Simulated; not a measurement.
Input and steps of a relaxation of cell and atoms on AlIn2N3 placed in the structure of SrCu2O3 (space group No. 65) (a PAW code, PBEsol). The starting cell was estimated from covalent radii.

```yaml
crystal:
  lattice:
    - [2.00585221, -5.84431947, 0.0]
    - [2.00585221, 5.84431947, 0.0]
    - [0.0, 0.0, 3.57818672]
  atoms:
    - { symbol: Al, position: [0.0, 0.0, 0.5] }
    - { symbol: In, position: [0.66521986, 0.33478014, 0.0] }
    - { symbol: In, position: [0.33478014, 0.66521986, 0.0] }
    - { symbol: "N", position: [0.17026452, 0.82973548, 0.0] }
    - { symbol: "N", position: [0.82973548, 0.17026452, 0.0] }
    - { symbol: "N", position: [0.5, 0.5, 0.0] }
kpoints:
  mp_grid: { grid: [6, 6, 6] }
hamiltonian:
  xc: pbesol
scf:
  occupations: { method: fermi_dirac, width: 0.03 }
relax:
  f_tol: 0.01
  cell: {}
  max_steps: 120
```

Of the 26 recorded frames of the trajectory, 22 are shown, each with fractional positions and then forces in eV/Å along x, y and z. The last, and any step after a large change of cell, is solved on a basis re-selected at its cell; pressure is positive in compression.

Step 1: energy 0.0 meV/atom from step 1, largest force component 3.766 eV/Å, pressure +27.66 GPa; a = 6.179 Å, b = 6.179 Å, c = 3.578 Å, α = 90.00°, β = 90.00°, γ = 142.11°
```
Al 0.0000 0.0000 0.5000     0.000   0.000   0.000
In 0.6652 0.3348 0.0000     0.000   2.360   0.000
In 0.3348 0.6652 0.0000     0.000  -2.360   0.000
N  0.1703 0.8297 0.0000     0.000   3.766   0.000
N  0.8297 0.1703 0.0000     0.000  -3.766   0.000
N  0.5000 0.5000 0.0000     0.000   0.000   0.000
```

Step 2: energy -302.5 meV/atom from step 1, largest force component 1.796 eV/Å, pressure +5.41 GPa; a = 6.476 Å, b = 6.476 Å, c = 3.408 Å, α = 90.00°, β = 90.00°, γ = 142.26°
```
Al 0.0000 0.0000 0.5000     0.000   0.000   0.000
In 0.6633 0.3367 0.0000     0.000   0.226   0.000
In 0.3367 0.6633 0.0000     0.000  -0.226   0.000
N  0.1685 0.8315 0.0000     0.000   1.796   0.000
N  0.8315 0.1685 0.0000     0.000  -1.796   0.000
N  0.5000 0.5000 0.0000     0.000   0.000   0.000
```

Step 3: energy -393.2 meV/atom from step 1, largest force component 1.494 eV/Å, pressure +0.06 GPa; a = 6.522 Å, b = 6.522 Å, c = 3.230 Å, α = 90.00°, β = 90.00°, γ = 141.89°
```
Al 0.0000 0.0000 0.5000     0.000   0.000   0.000
In 0.6652 0.3348 0.0000     0.000   0.143   0.000
In 0.3348 0.6652 0.0000     0.000  -0.143   0.000
N  0.1618 0.8382 0.0000     0.000   1.494   0.000
N  0.8382 0.1618 0.0000     0.000  -1.494   0.000
N  0.5000 0.5000 0.0000     0.000   0.000   0.000
```

Step 4: energy -504.8 meV/atom from step 1, largest force component 1.287 eV/Å, pressure -1.65 GPa; a = 6.447 Å, b = 6.447 Å, c = 3.054 Å, α = 90.00°, β = 90.00°, γ = 140.71°
```
Al 0.0000 0.0000 0.5000     0.000   0.000   0.000
In 0.6700 0.3300 0.0000     0.000   0.494   0.000
In 0.3300 0.6700 0.0000     0.000  -0.494   0.000
N  0.1462 0.8538 0.0000     0.000   1.287   0.000
N  0.8538 0.1462 0.0000     0.000  -1.287   0.000
N  0.5000 0.5000 0.0000     0.000   0.000   0.000
```

Step 5: energy -589.7 meV/atom from step 1, largest force component 0.607 eV/Å, pressure +1.07 GPa; a = 6.319 Å, b = 6.319 Å, c = 2.950 Å, α = 90.00°, β = 90.00°, γ = 139.14°
```
Al 0.0000 0.0000 0.5000     0.000   0.000   0.000
In 0.6736 0.3264 0.0000     0.000   0.247   0.000
In 0.3264 0.6736 0.0000     0.000  -0.247   0.000
N  0.1295 0.8705 0.0000     0.000   0.607   0.000
N  0.8705 0.1295 0.0000     0.000  -0.607   0.000
N  0.5000 0.5000 0.0000     0.000   0.000   0.000
```

Step 6: energy -590.9 meV/atom from step 1, largest force component 1.107 eV/Å, pressure +4.53 GPa; a = 6.187 Å, b = 6.187 Å, c = 2.974 Å, α = 90.00°, β = 90.00°, γ = 137.13°
```
Al 0.0000 0.0000 0.5000     0.000   0.000   0.000
In 0.6773 0.3227 0.0000     0.000   0.025   0.000
In 0.3227 0.6773 0.0000     0.000  -0.025   0.000
N  0.1129 0.8871 0.0000     0.000  -1.107   0.000
N  0.8871 0.1129 0.0000     0.000   1.107   0.000
N  0.5000 0.5000 0.0000     0.000   0.000   0.000
```

Step 7: energy -619.6 meV/atom from step 1, largest force component 0.307 eV/Å, pressure -2.61 GPa; a = 6.186 Å, b = 6.186 Å, c = 2.982 Å, α = 90.00°, β = 90.00°, γ = 135.12°
```
Al 0.0000 0.0000 0.5000     0.000   0.000   0.000
In 0.6790 0.3210 0.0000     0.000   0.155   0.000
In 0.3210 0.6790 0.0000     0.000  -0.155   0.000
N  0.1202 0.8798 0.0000     0.000  -0.307   0.000
N  0.8798 0.1202 0.0000     0.000   0.307   0.000
N  0.5000 0.5000 0.0000     0.000   0.000   0.000
```

Task: How does the relaxation go on, and where does it end?

Result: The middle of the trajectory is left out here.
Step 8: energy -634.7 meV/atom from step 1, largest force component 0.273 eV/Å, pressure +0.59 GPa; a = 6.031 Å, b = 6.031 Å, c = 2.994 Å, α = 90.00°, β = 90.00°, γ = 133.18°
```
Al 0.0000 0.0000 0.5000     0.000   0.000   0.000
In 0.6810 0.3190 0.0000     0.000   0.273   0.000
In 0.3190 0.6810 0.0000     0.000  -0.273   0.000
N  0.1230 0.8770 0.0000     0.000  -0.003   0.000
N  0.8770 0.1230 0.0000     0.000   0.003   0.000
N  0.5000 0.5000 0.0000     0.000   0.000   0.000
```

Step 9: energy -634.4 meV/atom from step 1, largest force component 0.194 eV/Å, pressure +0.85 GPa; a = 5.935 Å, b = 5.935 Å, c = 3.018 Å, α = 90.00°, β = 90.00°, γ = 130.81°
```
Al 0.0000 0.0000 0.5000     0.000   0.000   0.000
In 0.6814 0.3186 0.0000     0.000  -0.021   0.000
In 0.3186 0.6814 0.0000     0.000   0.021   0.000
N  0.1238 0.8762 0.0000     0.000   0.194   0.000
N  0.8762 0.1238 0.0000     0.000  -0.194   0.000
N  0.5000 0.5000 0.0000     0.000   0.000   0.000
```

Step 10: energy -636.8 meV/atom from step 1, largest force component 0.046 eV/Å, pressure +0.06 GPa; a = 5.985 Å, b = 5.985 Å, c = 3.012 Å, α = 90.00°, β = 90.00°, γ = 131.81°
```
Al 0.0000 0.0000 0.5000     0.000   0.000   0.000
In 0.6810 0.3190 0.0000     0.000  -0.046   0.000
In 0.3190 0.6810 0.0000     0.000   0.046   0.000
N  0.1230 0.8770 0.0000     0.000   0.007   0.000
N  0.8770 0.1230 0.0000     0.000  -0.007   0.000
N  0.5000 0.5000 0.0000     0.000   0.000   0.000
```

Step 11: energy -636.9 meV/atom from step 1, largest force component 0.030 eV/Å, pressure -0.05 GPa; a = 5.992 Å, b = 5.992 Å, c = 3.009 Å, α = 90.00°, β = 90.00°, γ = 131.93°
```
Al 0.0000 0.0000 0.5000     0.000   0.000   0.000
In 0.6812 0.3188 0.0000     0.000   0.030   0.000
In 0.3188 0.6812 0.0000     0.000  -0.030   0.000
N  0.1229 0.8771 0.0000     0.000  -0.001   0.000
N  0.8771 0.1229 0.0000     0.000   0.001   0.000
N  0.5000 0.5000 0.0000     0.000   0.000   0.000
```

Step 16: energy -676.3 meV/atom from step 1, largest force component 0.112 eV/Å, pressure -0.56 GPa; a = 5.921 Å, b = 5.921 Å, c = 3.022 Å, α = 90.00°, β = 90.00°, γ = 126.42°
```
Al 0.0000 0.0000 0.5000     0.000   0.000   0.000
In 0.6836 0.3164 0.0000     0.000  -0.112   0.000
In 0.3164 0.6836 0.0000     0.000   0.112   0.000
N  0.1220 0.8780 0.0000     0.000   0.005   0.000
N  0.8780 0.1220 0.0000     0.000  -0.005   0.000
N  0.5000 0.5000 0.0000     0.000   0.000   0.000
```

Step 17: energy -676.8 meV/atom from step 1, largest force component 0.016 eV/Å, pressure +0.15 GPa; a = 5.913 Å, b = 5.913 Å, c = 3.019 Å, α = 90.00°, β = 90.00°, γ = 126.75°
```
Al 0.0000 0.0000 0.5000     0.000   0.000   0.000
In 0.6838 0.3162 0.0000     0.000  -0.016   0.000
In 0.3162 0.6838 0.0000     0.000   0.016   0.000
N  0.1218 0.8782 0.0000     0.000  -0.015   0.000
N  0.8782 0.1218 0.0000     0.000   0.015   0.000
N  0.5000 0.5000 0.0000     0.000   0.000   0.000
```

Step 18: energy -676.8 meV/atom from step 1, largest force component 0.001 eV/Å, pressure -0.01 GPa; a = 5.914 Å, b = 5.914 Å, c = 3.022 Å, α = 90.00°, β = 90.00°, γ = 126.76°
```
Al 0.0000 0.0000 0.5000     0.000   0.000   0.000
In 0.6839 0.3161 0.0000     0.000   0.001   0.000
In 0.3161 0.6839 0.0000     0.000  -0.001   0.000
N  0.1218 0.8782 0.0000     0.000  -0.001   0.000
N  0.8782 0.1218 0.0000     0.000   0.001   0.000
N  0.5000 0.5000 0.0000     0.000   0.000   0.000
```

Step 19: energy -681.6 meV/atom from step 1, largest force component 0.004 eV/Å, pressure +0.42 GPa; a = 5.914 Å, b = 5.914 Å, c = 3.022 Å, α = 90.00°, β = 90.00°, γ = 126.76°
```
Al 0.0000 0.0000 0.5000     0.000   0.000   0.000
In 0.6839 0.3161 0.0000     0.000  -0.001   0.000
In 0.3161 0.6839 0.0000     0.000   0.001   0.000
N  0.1218 0.8782 0.0000     0.000  -0.004   0.000
N  0.8782 0.1218 0.0000     0.000   0.004   0.000
N  0.5000 0.5000 0.0000     0.000   0.000   0.000
```

Step 20: energy -682.1 meV/atom from step 1, largest force component 0.090 eV/Å, pressure +0.38 GPa; a = 5.903 Å, b = 5.903 Å, c = 3.025 Å, α = 90.00°, β = 90.00°, γ = 125.44°
```
Al 0.0000 0.0000 0.5000     0.000   0.000   0.000
In 0.6845 0.3155 0.0000     0.000   0.048   0.000
In 0.3155 0.6845 0.0000     0.000  -0.048   0.000
N  0.1217 0.8783 0.0000     0.000   0.090   0.000
N  0.8783 0.1217 0.0000     0.000  -0.090   0.000
N  0.5000 0.5000 0.0000     0.000   0.000   0.000
```

Step 21: energy -682.0 meV/atom from step 1, largest force component 0.032 eV/Å, pressure -0.04 GPa; a = 5.911 Å, b = 5.911 Å, c = 3.025 Å, α = 90.00°, β = 90.00°, γ = 125.14°
```
Al 0.0000 0.0000 0.5000     0.000   0.000   0.000
In 0.6847 0.3153 0.0000     0.000   0.005   0.000
In 0.3153 0.6847 0.0000     0.000  -0.005   0.000
N  0.1211 0.8789 0.0000     0.000  -0.032   0.000
N  0.8789 0.1211 0.0000     0.000   0.032   0.000
N  0.5000 0.5000 0.0000     0.000   0.000   0.000
```

Step 22: energy -682.0 meV/atom from step 1, largest force component 0.003 eV/Å, pressure 0.00 GPa; a = 5.910 Å, b = 5.910 Å, c = 3.026 Å, α = 90.00°, β = 90.00°, γ = 125.09°
```
Al 0.0000 0.0000 0.5000     0.000   0.000   0.000
In 0.6847 0.3153 0.0000     0.000  -0.003   0.000
In 0.3153 0.6847 0.0000     0.000   0.003   0.000
N  0.1212 0.8788 0.0000     0.000  -0.002   0.000
N  0.8788 0.1212 0.0000     0.000   0.002   0.000
N  0.5000 0.5000 0.0000     0.000   0.000   0.000
```

Step 23: energy -683.2 meV/atom from step 1, largest force component 0.004 eV/Å, pressure +0.03 GPa; a = 5.910 Å, b = 5.910 Å, c = 3.026 Å, α = 90.00°, β = 90.00°, γ = 125.09°
```
Al 0.0000 0.0000 0.5000     0.000   0.000   0.000
In 0.6847 0.3153 0.0000     0.000  -0.003   0.000
In 0.3153 0.6847 0.0000     0.000   0.003   0.000
N  0.1212 0.8788 0.0000     0.000  -0.004   0.000
N  0.8788 0.1212 0.0000     0.000   0.004   0.000
N  0.5000 0.5000 0.0000     0.000   0.000   0.000
```

Step 24: energy -683.1 meV/atom from step 1, largest force component 0.002 eV/Å, pressure +0.03 GPa; a = 5.909 Å, b = 5.909 Å, c = 3.026 Å, α = 90.00°, β = 90.00°, γ = 124.74°
```
Al 0.0000 0.0000 0.5000     0.000   0.000   0.000
In 0.6848 0.3152 0.0000     0.000   0.002   0.000
In 0.3152 0.6848 0.0000     0.000  -0.002   0.000
N  0.1211 0.8789 0.0000     0.000   0.001   0.000
N  0.8789 0.1211 0.0000     0.000  -0.001   0.000
N  0.5000 0.5000 0.0000     0.000   0.000   0.000
```

Step 25: energy -683.0 meV/atom from step 1, largest force component 0.002 eV/Å, pressure 0.00 GPa; a = 5.910 Å, b = 5.910 Å, c = 3.025 Å, α = 90.00°, β = 90.00°, γ = 124.67°
```
Al 0.0000 0.0000 0.5000     0.000   0.000   0.000
In 0.6849 0.3151 0.0000     0.000  -0.002   0.000
In 0.3151 0.6849 0.0000     0.000   0.002   0.000
N  0.1211 0.8789 0.0000     0.000   0.000   0.000
N  0.8789 0.1211 0.0000     0.000   0.000   0.000
N  0.5000 0.5000 0.0000     0.000   0.000   0.000
```

Step 26: energy -683.2 meV/atom from step 1, largest force component 0.002 eV/Å, pressure 0.00 GPa; a = 5.910 Å, b = 5.910 Å, c = 3.025 Å, α = 90.00°, β = 90.00°, γ = 124.67°
```
Al 0.0000 0.0000 0.5000     0.000   0.000   0.000
In 0.6849 0.3151 0.0000     0.000  -0.002   0.000
In 0.3151 0.6849 0.0000     0.000   0.002   0.000
N  0.1211 0.8789 0.0000     0.000   0.000   0.000
N  0.8789 0.1211 0.0000     0.000   0.000   0.000
N  0.5000 0.5000 0.0000     0.000   0.000   0.000
```

In 22 steps the volume changed by +3.6 %; between the first SCF and the last, each on a basis chosen for its cell, the energy fell by 683 meV an atom. At the end: the symmetry is Cmmm (No. 65, orthorhombic); a = 5.487 Å, b = 10.468 Å, c = 3.025 Å in the conventional setting, 14.48 Å³ an atom. Al is surrounded by 4 N at 1.97 Å; In is surrounded by 2 N at 1.94–2.03 Å and 4 In at 3.03–3.06 Å; N is surrounded by 2 Al at 1.97 Å and 1 In at 2.03 Å; N is surrounded by 2 In at 1.94 Å.

Command: `dft run input.yaml --threads 2 --pin off --max-ram 2211MiB --backend cpu --events-out ev --progress --plain --runs-dir out`. It took 97 s on 2 threads of Arm Neoverse V1, on a shared host, load about 0.5 per core; peak host memory 0.44 GiB.

No spin polarisation. The prototype was imposed, so other structures may be more stable.

Overlapping bands make a metal at that level, for which these meshes are coarse; small forces, stresses and energy differences are uncertain. A small overlap in a semilocal functional can be an artefact that a hybrid or GW lifts.
